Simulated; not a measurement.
AlN (P6_3mc), relaxed with r²SCAN (plane waves, PAW): a = 3.0945 Å, b = 3.0945 Å, c = 15.0820 Å, α = 90.00°, β = 90.00°, γ = 120.00°.

| Item | Value |
|---|---|
| gap (eV) | 4.44 |
| ΔH_f (eV/atom) | -1.61 |
| B₀ by P(V) fit (GPa) | 210 |
| K_Hill (GPa) | 211 |
| G_Hill (GPa) | 133 |
| ε∞ | 4.25 |
| ε0 | 8.06 |
| highest Γ mode, no LO–TO term (cm⁻¹) | 885 |
| electron conductivity mass (mₑ) | 0.53 |
| Θ_D (K) | 964 |

Task: The same phase is relaxed and computed with LDA in the same code. What are the cell and these values now?

Result: a = b = 3.0755 Å, c = 14.9849 Å, α = β = 90.00°, γ = 120.00°.

gap (eV): 3.75
ΔH_f (eV/atom): -1.65
B₀ by P(V) fit (GPa): 210
K_Hill (GPa): 210
G_Hill (GPa): 125
ε∞: 4.53
ε0: 8.42
highest Γ mode, no LO–TO term (cm⁻¹): 875
electron conductivity mass (mₑ): 0.54
Θ_D (K): 932

Not the usual ambient phase: AlN, P6_3mc (Pearson symbol hP12). All cells were relaxed under the symmetry of their starts (and spin orders); stability against distortions was not tested throughout.

Potentials: the later of the program's two PAW sets.

The program is a plane-wave DFT code.

Formation energies count from the lowest solids of the elements computed at the same level, not from gases.
